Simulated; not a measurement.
PdSb2:
```xyz
6
Lattice="6.6934 0.0000 0.0000 0.0000 6.6934 0.0000 0.0000 0.0000 26.0000" Properties=species:S:1:pos:R:3 pbc="T T F"
Pd     0.0000     0.0000    13.0000
Pd     3.3467     3.3467    13.0000
Sb     0.9488     4.2955    13.0000
Sb     5.7446     2.3979    13.0000
Sb     4.2955     5.7446    13.0000
Sb     2.3979     0.9488    13.0000
```
The layer is periodic in x and y and isolated along z.

Relaxed with r²SCAN+D4. Special points in fractions of this cell's reciprocal vectors: M (0.500, 0.500, 0.000); Γ (0.000, 0.000, 0.000); X (0.000, 0.500, 0.000).

List the band energies nearest the valence-band maximum at these points for the unnamed program at the r²SCAN+D4 level (PAW).

In eV from the valence-band maximum; about four levels below and three above (degenerate sets whole), none deeper than 8.9 eV; points with the same levels are listed once.

| k | below | above |
|---|---|---|
| M | -0.03 -0.03 0.00 0.00 | 0.34 0.34 0.80 0.80 |
| Γ | -1.94 -1.94 -1.37 -1.36 -0.22 | 0.75 1.90 1.90 |
| X | -0.71 -0.71 -0.56 -0.56 | 1.46 1.46 2.94 2.94 |

Space group P4/mbm (planar pentagonal (Cairo)-type). The layer was typed in or built on a layer type; whether it exists free-standing was not checked. It is flat by the symmetry kept. The r²SCAN+D4 relaxation kept the symmetry of its start; its stability against distortions is not shown here. The run is not spin-polarised. Spin–orbit coupling is left out wherever it is not named.

Potentials: the later of the program's two PAW sets.
